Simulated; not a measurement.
Computed with DFT PBE, scalar-relativistic, plane waves, PAW. All cells share a 420 eV cutoff and Γ-centred k meshes spaced at most 0.3 Å⁻¹ (0.19 for metals, 2π included).

All energies are static (0 K, no zero-point motion). Larger cells and other orderings weren't all tried, so the list isn't exhaustive. For metals, differences of a few meV/atom aren't resolved. Magnetic atoms first started from parallel or listed moments, and other orders weren't tried. The functional can misorder magnetic and non-magnetic phases.

3 distinct structures were compared, and 2 of them are shown here.

(1) Which of these relaxed structures of KPN3 is the lowest in energy?
A.

```xyz
5
Lattice="3.2105 1.8536 2.7914 -3.2105 1.8536 2.7914 0.0000 -3.7072 2.7914" Properties=species:S:1:pos:R:3 pbc="T T T"
K     0.0000    0.0000    8.2084
P     0.0000    0.0000    3.6630
N     1.3618   -0.7862    3.5933
N     0.0000    1.5725    3.5933
N    -1.3618   -0.7862    3.5933
```

B.

```xyz
5
Lattice="3.2563 0.0000 0.0000 0.0000 3.2563 0.0000 0.0000 0.0000 6.2895" Properties=species:S:1:pos:R:3 pbc="T T T"
K     0.0000    0.0000    0.5491
P     1.6281    1.6281    3.6406
N     0.0000    1.6281    3.0028
N     1.6281    0.0000    3.0028
N     1.6281    1.6281    5.2769
```

Results:

(1) B. The P4mm (No. 99) one; the other lies 197 meV/atom higher.

Wall-clock times, where recorded: PBE relaxation (2 atoms), 25 s; PBE cell relaxation (5 runs, 4 to 5 atoms), 36 s to 11 min each. They ran on one thread of Arm Neoverse V1 or Arm Neoverse V2 (where recorded). This isn't a like-for-like benchmark. Some hosts were shared, so the times are rough. The program was a development build.
